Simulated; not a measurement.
# NaTl-type RaHg

The computed numbers are results of LDA, scalar-relativistic (no spin polarisation) in a plane-wave PAW code at 600 eV, 6×6×6 k-mesh, Gaussian smearing of 0.05 eV; PAW files: the program's generated set soft_2.

```
Ra Hg
1.0
     0.00000    4.14892    4.14892
     4.14892    0.00000    4.14892
     4.14892    4.14892    0.00000
Ra Hg
2 2
Direct
  0.75000 0.75000 0.75000
  0.50000 0.50000 0.50000
  0.00000 0.00000 0.00000
  0.25000 0.25000 0.25000
```

This is a trial structure made by placing the elements on a prototype's sites, so it needn't be the stable form.

At this volume the pressure is -2.8 GPa, so the search was stopped short, and this level's equilibrium lies at a smaller volume.

The cell has space group Fd-3m (read at 0.01 Å). In it the stress is -2.81, -2.81, -2.81, 0.00, 0.00, 0.00 GPa and the largest force component 0.000 eV/Å. Each change below starts from this cell, without further relaxation. Stress is in GPa, positive in compression, in the order xx, yy, zz, yz, xz, xy; energies are counted from the cell above and are free energies with the smearing's entropy, which match forces and stress in a metal.

Question: One atom was moved along a Cartesian axis, and these forces appeared. Which atom, and about how far?
```tsv
atom	Fx (eV/Å)	Fy	Fz
Ra1	0.463	0.000	0.000
Ra2	-0.578	0.000	0.000
Hg3	-0.057	0.000	0.000
Hg4	0.172	0.000	0.000
```

Answer: Atom 2 (Ra) is moved by 0.20 Å along x; the energy changes by 57.4 meV per cell.

Question: What stress follows from an engineering strain of -1 % in xz, atoms carried along?

Answer: -2.80, -2.81, -2.80, 0.00, 0.16, 0.00 GPa; the energy changes by 0.6 meV per cell.
| atom | Fx (eV/Å) | Fy | Fz |
| --- | --- | --- | --- |
| Ra1 | 0.000 | 0.039 | 0.000 |
| Ra2 | 0.000 | -0.039 | 0.000 |
| Hg3 | 0.000 | 0.010 | 0.000 |
| Hg4 | 0.000 | -0.010 | 0.000 |
The change of the stress over the strain gives a clamped-atom stiffness of about 16.0 GPa for this component.

No spin–orbit coupling, a notable omission for heavy elements.

Run times: 3 timed runs behind this (LDA single point; inputs of 4 atoms) took 19 to 34 s of wall time each, on 4 threads (processor not recorded). The program was a development build.
